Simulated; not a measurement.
TiW2C2O2:
```yaml
crystal:
  lattice:
    - [2.92622, 0.00000, 0.00000]
    - [-1.46311, 2.53418, 0.00000]
    - [0.00000, 0.00000, 41.00000]
  atoms:
    - { symbol: O, position: [0.66667, 0.33333, 0.40751] }
    - { symbol: W, position: [0.33333, 0.66667, 0.43679] }
    - { symbol: C, position: [0.66667, 0.33333, 0.46852] }
    - { symbol: Ti, position: [0.00000, 0.00000, 0.50000] }
    - { symbol: C, position: [0.33333, 0.66667, 0.53148] }
    - { symbol: W, position: [0.66667, 0.33333, 0.56321] }
    - { symbol: O, position: [0.33333, 0.66667, 0.59249] }
```
The layer is periodic in x and y and isolated along z.

Relaxed with r²SCAN+D4.

Question: All from plane-wave PAW r²SCAN+D4, unless another level is named. Give the electronic character.

Answer: no gap, with almost no states at the Fermi level.

Question: And the gap with spin–orbit coupling?

Answer: about 0.15 eV on the mesh and path.

Question: What about the work function?

Answer: 6.85 eV.

Space group P-3m1 (ordered double-metal MXene-type). The layer was typed in or built on a layer type; whether it exists free-standing was not checked. The cell was relaxed with r²SCAN+D4 under the symmetry of its start; whether a distortion lowers the energy is not shown. The run is not spin-polarised. No Hubbard U is applied. Without spin polarisation and U, an open-shell compound can come out a false metal. Scalar-relativistic: spin–orbit coupling is off unless named, which matters more the heavier the elements.

Potentials: the later of the program's two PAW sets.
